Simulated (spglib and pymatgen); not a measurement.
```
TbTe
1.0
    0.00000     3.08290     3.08290
    3.08290     0.00000     3.08290
    3.08290     3.08290     0.00000
Tb Te
1 1
Direct
  0.00000   0.00000   0.00000
  0.50000   0.50000   0.50000
```

Compute the reciprocal basis b1, b2, b3 (a_i·b_j = 2π δ_ij).

rows in 1/Å:
```
-1.0190   1.0190   1.0190
 1.0190  -1.0190   1.0190
 1.0190   1.0190  -1.0190
```

Zone volume 4.233 Å⁻³.

How many irreducible k-points remain of a Γ-centred 12×12×12 mesh, with time reversal?

72 of 1728.

Which high-symmetry points and path would a band plot use?

One answer among several that fit: the path of Hinuma et al. (seekpath, lattice type cF2): Γ–X, X–U, K–Γ, Γ–L, L–W, W–X.

```csv
point,k1,k2,k3
Γ,0.0000,0.0000,0.0000
X,0.5000,0.0000,0.5000
U,0.6250,0.2500,0.6250
K,0.3750,0.3750,0.7500
L,0.5000,0.5000,0.5000
W,0.5000,0.2500,0.7500
```

Structure: Materials Project mp-1176, relaxed with DFT. (spglib and pymatgen; tolerance 0.01 Å.)
